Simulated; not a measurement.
Monolayer Na₂H₆PtO₆ (P-3 in the vacuum cell, 15 atoms; Na with 6 neighbours, H with 1 neighbours, Pt with 6 neighbours (octahedral), O with 4 neighbours) under equal strain ε along x and y, atoms relaxed, r²SCAN+D4 in a plane-wave PAW code. Strained cells keep size and symmetry, so buckling is not allowed; words on stability below refer to the unstrained layer.

| ε (%) | tension xx (N/m) | gap on the k-mesh (eV) |
|---|---|---|
| -4 | -1.84 | 3.61 |
| -2 | ? | ? |
| 0 | 0.00 | 3.61 |
| 2 | 0.68 | 3.60 |
| 4 | 1.24 | 3.58 |

Problem. Fit the shown tensions and predict the withheld one.

Solution. A parabola gives σ = -0.01 + 38.4ε + (-184)ε² N/m, whose slope estimates C11 + C12. At ε = -0.02 that is -0.85 N/m. The run itself gave -0.83 N/m.

Problem. Do the same for the gap, with a straight line.

Solution. E_g = 3.60 + (-0.34)ε eV gives 3.61 eV. The run gave 3.61 eV.

The layer was cut from a bulk entry of the Materials Project (measured or hypothetical); whether that bulk phase is the ambient one, and whether the layer has been isolated, was not checked. The r²SCAN+D4 relaxation kept the symmetry of its start; its stability against distortions is not shown here. No spin polarisation was allowed. Spin–orbit coupling is left out wherever it is not named.

Potentials: the later of the program's two PAW sets.
